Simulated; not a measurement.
A comparison from first-principles data. For a tunnel junction or a leaky gate film, the slowest evanescent state at the electrodes' Fermi level sets the resistance.

The reference row is α-quartz SiO2. The Fermi level is put at mid-gap. Of the planes computed for each crystal, the one with the slowest decay is listed. Wanted: the thickness for 8 decades of attenuation, and how many decades a 1.5 nm film gains over the reference.

Levels of theory (unnamed code with an older set of its potentials): plane, in the cell as filed, gap, decay constant k, slowest state: r²SCAN, complex band structure, on cells taken as filed or relaxed beforehand.

Whether these are the forms stable at ambient conditions was not checked: CdAl2S4 (I-4, tI14); BeH2O2 (P2₁2₁2₁, oP20); In2Ge2O7 (C2/m, mS22). Cells under pressure at the level used (negative: too large): CdF2 −3 GPa. Spin–orbit coupling is left out unless named; no shift is given for CdF2, CdAl2S4 (I-4, tI14), In2Ge2O7 (C2/m, mS22).

```csv
crystal,"plane, in the cell as filed",gap on the mesh (eV),k at mid-gap (1/Å),planes computed,slowest state
CdF2 (fluorite),(001),3.67,0.344,3,at Γ
"CdAl2S4 (I-4, tI14)",(001),3.37,0.277,1,at Γ
"α-quartz SiO2, reference",(111),6.61,0.496,2,at Γ
"BeH2O2 (P2₁2₁2₁, oP20)",(001),6.37,0.473,3,at Γ
"In2Ge2O7 (C2/m, mS22)",(100),2.71,0.228,4,at Γ
```

The figures follow from the printed values by these rules: decades per nm = 2k × 10 Å/ln 10 = 8.686 k; thickness = 8/(decades per nm); extra decades of a 1.5 nm film = 1.5 × (row − reference).

### Question
From the table, find decades per nm, thickness and decades beyond the reference for CdF2.

### Answer

1. decades per nm: 8.686 × 0.344 = 2.988
2. thickness: 8/2.988 = 2.68 nm
3. decades beyond the reference: 1.5 × (2.988 − 4.308) = −2.0

### Question
Put the candidates in order of decades per nm, highest first.

### Answer
The same steps for every row:

| crystal | decades per nm | thickness (nm) | decades beyond the reference |
|---|---|---|---|
| CdF2 (fluorite) | 2.988 | 2.68 | −2.0 |
| CdAl2S4 (I-4, tI14) | 2.406 | 3.33 | −2.9 |
| α-quartz SiO2, reference | 4.308 | 1.86 | 0.0 |
| BeH2O2 (P2₁2₁2₁, oP20) | 4.108 | 1.95 | −0.3 |
| In2Ge2O7 (C2/m, mS22) | 1.980 | 4.04 | −3.5 |

Ranking by decades per nm, highest first: α-quartz SiO2 (4.308 ± 0.26) ≈ BeH2O2 (P2₁2₁2₁, oP20) (4.108 ± 0.25), CdF2 (2.988 ± 0.18), CdAl2S4 (I-4, tI14) (2.406 ± 0.14), In2Ge2O7 (C2/m, mS22) (1.980 ± 0.12). The ± follows from allowances picked for this note (decay constant k 6 %), carried to first order and added in quadrature; ≈ joins neighbours closer than their two ± added in quadrature. 0 of the 4 others clearly beat the reference on this figure.

The gaps are the functional's own, as a rule smaller than measured ones, and k shrinks with them; planes not computed could decay more slowly; interface matching and symmetry filtering by the electrodes are not included. Where several phases of a formula are at hand, those over 0.1 eV/atom above the lowest were not drawn (by r²SCAN where it compared them, else by the largest value; a layered or molecular lowest phase counts only with a dispersion term); other phases could lie lower still. Crystals of Pb, Bi, Tl or Hg, those whose gap spin–orbit coupling moves by over 0.3 eV, and those of Te, I or Sb with no such test at hand were not drawn. Values belong to the structures named, which need not be the stable ones; other polymorphs differ. The rows are a sample and no shortlist: familiar crystals first, some related and some not, whatever their agreement with measurement; tables with many equal figures were not kept. Limits of the draw: gap over 1 eV, no layered crystals, primitive or conventional cells alone; no unfamiliar magnets, and cubic perovskites only if shown or known to be stable. As a rule kept out of such tables: 4f compounds, open-shell compounds run without a Hubbard term, cells found unstable in the tests at hand, cells close to a higher symmetry, and runs set to a pressure or over 12 % in volume from the crystal's fullest run.
